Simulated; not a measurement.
AgI (zinc blende, F-43m), PBEsol in a plane-wave PAW code. The conduction-band minimum lies at Γ, with 1 equivalent valley. Second derivatives d²E/dk² of the lowest band at one valley (eV·Å²), along Cartesian directions:

```json
[
 {"direction": "[100]", "d²E/dk²": "50.05"},
 {"direction": "[010]", "d²E/dk²": "50.05"},
 {"direction": "[001]", "d²E/dk²": "50.05"},
 {"direction": "[110]", "d²E/dk²": "50.02"},
 {"direction": "[101]", "d²E/dk²": "50.02"},
 {"direction": "[011]", "d²E/dk²": "50.02"}
]
```

Q: Find the principal effective masses, the density-of-states mass and the conductivity mass.

A: Off-diagonal terms follow from H_xy = H[110] − (H_xx + H_yy)/2, and m*/mₑ = 7.620 eV·Å² over each eigenvalue: 0.15, 0.15, 0.15. One valley's DOS mass (m₁m₂m₃)^(1/3) = 0.15, conductivity mass 3/(Σ 1/mᵢ) = 0.15 mₑ.

Q: What effective density of states Nc follows at 300 K for parabolic valleys?

A: Nc = 2.509e19 × 1 × (0.15)^(3/2) ≈ 1.5e18 cm⁻³.

Symmetry was held in the PBEsol relaxation. No spin polarisation was allowed. Spin–orbit coupling is left out wherever it is not named.

Potentials: the earlier of the program's two PAW sets. The files were generated under PBE; for other functionals the program regenerates the frozen cores, and for LDA and PBEsol the local potential too.

Edges and masses are those of Kohn–Sham bands, whose gap is no quasiparticle gap.
